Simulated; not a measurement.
Here is the system:

InAs:
Space group F-43m (No. 216); a = 6.108 Å, b = 6.108 Å, c = 6.108 Å, α = 90.00°, β = 90.00°, γ = 90.00°

```json
[
 {"atom": "As", "site": "4c", "symmetry": "-43m", "x": "0.2500", "y": "0.2500", "z": "0.2500"},
 {"atom": "In", "site": "4a", "symmetry": "-43m", "x": "0.0000", "y": "0.0000", "z": "0.0000"}
]
```
(The calculation used a cell of 2 atoms; values per cell refer to that cell.)

This is the HSE06-relaxed structure.

Q: All from DFT-HSE06 with PAW potentials, unless another level is named. Give the Bader charges.

A: As -0.85, In +0.85 e.

The cell was relaxed with HSE06 under the symmetry of its start.

Potentials: the later of the program's two PAW sets.
